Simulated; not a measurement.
CaHg (CsCl type)

```yaml
crystal:
  lattice:
    - [3.71834, 0.00000, 0.00000]
    - [0.00000, 3.71834, 0.00000]
    - [0.00000, 0.00000, 3.71834]
  atoms:
    - { symbol: Ca, position: [0.00000, 0.00000, 0.00000] }
    - { symbol: Hg, position: [0.50000, 0.50000, 0.50000] }
```

This relaxed cell (volume V₀) is scaled evenly in all directions, its shape held. Symmetry pins the atoms to their sites.

All values below come from PBEsol (plane waves to 420 eV, PAW, scalar-relativistic). k mesh 13×13×13 (Γ-centred), Fermi-Dirac smearing 0.05 eV. Energies are smeared free energies. Compression counts positive. CaHg was relaxed with its symmetry unable to fall. Spin-orbit coupling is left out, though Hg is heavy. This structure of CaHg comes from the Materials Project and wasn't matched to a measured cell, so whether it has been observed is unchecked. ΔE is measured from the relaxed starting cell. The last digit holds for this mesh only.

```tsv
V (Å³/atom)	ΔE (meV/atom)
23.134	42.1
23.649	withheld
24.163	14.0
24.677	6.0
25.191	1.4
25.705	0.0
26.219	1.3
26.733	5.1
27.247	11.1
27.761	19.0
28.275	28.6
```

**Question.** Fit a third-order Birch-Murnaghan form (E₀, V₀, B₀, B₀′ free) to the given rows and predict ΔE at V = 23.649.

**Answer.** Least squares on the 10 given rows: ΔE = E₀ + (9V₀B₀/16)·y²·[2 + (B₀′ − 4)y], y = (V₀/V)^(2/3) − 1, with V₀ = 25.707 Å³/atom, B₀ = 42.86 GPa (160.2 GPa = 1 eV/Å³; the term in eV is multiplied by 1000), B₀′ = 4.72, E₀ = 0.01 meV/atom; root-mean-square residual 0.03 meV/atom. At 23.649 the fit gives 25.8 meV/atom; the calculation gives 25.9 meV/atom, so the interpolation is off by -0.1 (-0.4 %). For the pressure the fit gives 4.4 GPa against the computed 4.4 GPa.

(A scan under strain: stresses follow from slopes of the energy per volume, elastic moduli from its curvatures.)
